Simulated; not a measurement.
input.yaml

```yaml
crystal:
  lattice:
    - [4.5027459734, -0.0767991424, -0.0210912339]
    - [-2.317882995, 3.8682339932, 0.0392433861]
    - [-0.013632181, 0.021418096, 2.802355701]
  atoms:
    - { symbol: Li, position: [0.3368991303, 0.6676610855, 0.4989823932] }
    - { symbol: Li, position: [0.6694678355, 0.3407668867, 0.5074417072] }
    - { symbol: Pd, position: [-0.0063655999, -0.0084252403, -0.0064241004] }
basis:
  ecutwfc: 420
kpoints:
  mp_grid: { grid: [10, 10, 14] }
hamiltonian:
  xc: pbesol
scf:
  occupations: { method: gaussian, width: 0.1 }
output:
  forces: true
  stress: true
  eigenvalues: true
```

It can be run as
```bash
dft run input.yaml --threads 1 --pin off --backend cpu --events-out ev --progress --plain --runs-dir out  # memory cap (--max-ram) not shown
```

Method: DFT PBEsol, scalar-relativistic, plane waves, PAW.

Part of what the program printed, abridged (final results; tables in files aren't shown):

```
SCF 1 converged in 6 iterations: F = -7313.456644 eV  dr2 = 7.76e-8
SCF converged after 6 iterations
Free energy (F): -7313.456644 eV
Harris-Foulkes:  -7313.456644 eV  (|F-HF|=5.75e-8)
Internal energy: -7313.451410 eV  (E = F + TS)
E sigma→0 (E₀):  -7313.454027 eV
Entropy (-TS):   -0.005234 eV (-1.745 meV/atom)
Fermi energy:    6.840167 eV
--- Per-component energies (eV) ---
  E_band       = -506.661738
  E_kinetic    = 557.491752
  E_local      = -3251.388789  (includes V_loc(G=0)·N_el)
  E_nonlocal   = 152.985280
  E_hartree    = 1312.850987
  E_xc         = -187.519737
  E_vxc        = -236.808628  (∫ρ·V_xc dr)
  E_paw        = -3724.860929  (= ΣΔE_a)
  E_vpaw       = -354.646646  (= ΣTr[D̂ρ^β])
  E_aug_tail   = 0.000237  (compensation charges beyond the density's cutoff)
  E_ewald      = -2173.312735
  E_core_change = 0.302524  (= ΣΔE_core)
  E_smearing   = -0.005234  (= −TS)
--- Forces (eV/Å), atoms counted from 1 ---
  atom   1  Li     0.03875934    -0.02255615    -0.01929075
  atom   2  Li    -0.06098955    -0.03569990    -0.00547502
  atom   3  Pd     0.02201124     0.05722253     0.02477537
--- Stress (GPa, compression-positive) ---
       -5.923200       0.531895       0.062207
        0.531895      -5.596497      -0.118246
        0.062207      -0.118246      -8.406273
  P = ⅓ Tr σ = -6.6420 GPa (-66.420 kbar)
--- Band table (eV; the first three rows and the last of 704) ---
  k-point 0: bands = ["-76.7858", "-42.5255", "-42.5175", "-42.4847", "-38.5796", "-38.5207", "2.0690", "3.6126", "4.2589", "4.3363", "5.8577", "5.8712", "10.4466", "10.6888", "11.6373", "11.8383"]
  k-point 1: bands = ["-76.7851", "-42.5247", "-42.5167", "-42.4936", "-38.5787", "-38.5199", "2.1746", "3.6908", "4.2924", "4.3680", "5.7266", "5.7391", "10.6551", "10.8987", "11.6784", "11.8816"]
  k-point 2: bands = ["-76.7831", "-42.5227", "-42.5188", "-42.5139", "-38.5762", "-38.5178", "2.4709", "3.9326", "4.3876", "4.4579", "5.3993", "5.4107", "11.2144", "11.4610", "11.8078", "12.0125"]
  k-point 703: bands = ["-76.7715", "-42.6638", "-42.5087", "-42.5010", "-38.5444", "-38.5225", "3.7908", "3.9247", "4.6618", "5.2414", "5.7586", "7.6174", "8.1766", "10.1912", "12.5994", "13.4593"]
```

The run converged.

Cost: the PBEsol single point behind this (3 atoms in its input) needed 76 s of wall time on one thread (processor not recorded). The program was a development build.
